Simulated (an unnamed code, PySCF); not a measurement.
Task: Name substances whose values fall in all of these windows: orbital gap 6.8 to 10 eV (CAM-B3LYP/def2-TZVPD, PySCF); atomisation energy 400 to 610 kcal/mol (CCSD(T)/CBS(def2-TZVPP,def2-QZVPP) + [CCSDT(Q) - CCSD(T)]/def2-SVP, the unnamed code); mean static polarisability 49 to 75 bohr³ (PBE/def2-TZVPD, PySCF).

Result: One answer among several that fit: 

```csv
substance,orbital gap,atomisation energy,mean static polarisability,conditions
C2H3I (SMILES C=CI),8.44 eV,517.6 kcal/mol,63.8 bohr³,"gas phase, geometry B3LYP-D3(BJ)/def2-TZVP; electronic, to ground-state atoms. No spin-orbit coupling"
```

Stability and synthesis are not judged here.
